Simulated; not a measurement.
In the unnamed program at the PBE level (PAW), ZrO$_{2}$ in the tetragonal phase (P4_2/nmc; Zr on 2a, O on 4d) relaxes to a = 3.621 Å, c = 5.284 Å. Its formation energy from the elements is -3.37 eV/atom, with no fitted shifts.

It is gapped at this level: 4.04 eV (indirect). The valence maximum lies on the M–Γ line, 53 % of the way from M and the conduction minimum at Γ. Gap from PBE with spin–orbit coupling: 4.04 eV. The electron mass is 0.61, 0.61, 2.3 mₑ (principal values). The hole mass is 0.74, 2.1, 8.3 mₑ (principal values).

An equation-of-state fit gives a bulk modulus of 154 GPa.

This is a known high-temperature phase of the composition, computed here at zero pressure and temperature. The cell was relaxed with PBE under the symmetry of its start; its stability against distortions is not shown here. The run is not spin-polarised. The references are the lowest solids computed at this level, not always the standard phases (solids in place of the gases). Spin–orbit coupling is left out wherever it is not named.

Potentials: the earlier of the program's two PAW sets.
